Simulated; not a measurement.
WS:
Space group P-6m2 (No. 187); a = 3.113 Å, b = 3.113 Å, c = 3.460 Å, α = 90.00°, β = 90.00°, γ = 120.00°

| atom | site | symmetry | x | y | z |
|---|---|---|---|---|---|
| W | 1a | -6m2 | 0.0000 | 0.0000 | 0.0000 |
| S | 1d | -6m2 | 0.3333 | 0.6667 | 0.5000 |

Relaxed at zero pressure with plane-wave PAW PBE.

Question: The volume is lowered by 9 % and shape and atoms relax at that volume. What pressure results, and how do the axes share the change?

Answer: 25.5 GPa; a -3.7 %, b -3.7 %, c -1.8 %; the energy rises by 95 meV/atom.

The new structure:
Space group P-6m2 (No. 187); a = 2.997 Å, b = 2.997 Å, c = 3.398 Å, α = 90.00°, β = 90.00°, γ = 120.00°

| atom | site | symmetry | x | y | z |
|---|---|---|---|---|---|
| W | 1a | -6m2 | 0.0000 | 0.0000 | 0.0000 |
| S | 1d | -6m2 | 0.3333 | 0.6667 | 0.5000 |

The phase is kept; no other phase was compared at this pressure.

The start of the workflow was typed in or built on a structure type; neither database checked (COD, Materials Project) lists it. Its standing as an ambient phase is unchecked. The cell was relaxed with PBE under the symmetry of its start; whether a distortion lowers the energy is not shown. The workflow began spin-polarised and lost its moments. Its formation energy is positive at this level, so the cell may be metastable or incomplete. Spin–orbit coupling is left out wherever it is not named.

Potentials: the earlier of the program's two PAW sets.
